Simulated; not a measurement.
## Zone-centre phonons of TiAgHg2: input and output

Level of theory: DFT PBEsol, scalar-relativistic, plane waves, PAW.

Launched with:
```bash
dft run input.yaml --threads 1 --pin off --max-ram 3072MiB --backend cpu --events-out ev --progress --plain --runs-dir out
```

Input (bare energies are in eV):
```yaml
crystal:
  lattice:
    - [4.7546759113, 0.0, 0.0]
    - [0.0, 4.7546759113, 0.0]
    - [0.0, 0.0, 3.282905031]
  atoms:
    - { symbol: Ti, position: [0.5, 0.5, 0.0] }
    - { symbol: Ag, position: [0.0, 0.0, 0.0] }
    - { symbol: Hg, position: [0.0, 0.5, 0.5] }
    - { symbol: Hg, position: [0.5, 0.0, 0.5] }
basis:
  ecutwfc: 420
kpoints:
  mp_grid: { grid: [10, 10, 10] }
hamiltonian:
  xc: pbesol
scf:
  occupations: { method: fermi_dirac, width: 0.15 }
output:
  eigenvalues: true
phonons:
  method: dfpt
  eigenvectors: true
```

The end of the output:
```
--- Phonons (Γ-DFPT): 7 representative perturbations + reference, on 216 of 1000 k-points (Σ response iterations 22) ---
  k mesh reduced under 8 symmetry operations, with k and −k counted as one. Each operation leaves every solved displacement unchanged or reverses it
  ASR residual: 4.934e-3 → 0.000e0 eV/Å²; symmetrization residual: 1.637e-5 eV/Å²
  ASR residual per site (eV/Å²): 4.93e-3 1.79e-4 1.30e-4 1.30e-4
  Γ frequencies (cm⁻¹): 0.00 0.00 0.00 8.08 8.08 64.81 103.06 130.91 130.91 143.42 184.75 184.75
  non-analytic LO–TO correction: not included (Born effective charges unavailable; polar crystals: no LO–TO splitting at Γ)
```


In a metal, frequencies and elastic constants depend on the k mesh and the smearing, soft modes and shear constants most. Spin–orbit coupling is left out, which can shift energies with elements as heavy as these.

A run of the PBEsol phonon calculation behind this took 5.6 min of wall time on one thread of Intel Xeon Platinum 8488C (Sapphire Rapids), with a peak memory of 2 GiB. The host was shared, so the time is rough. The program was a development build.
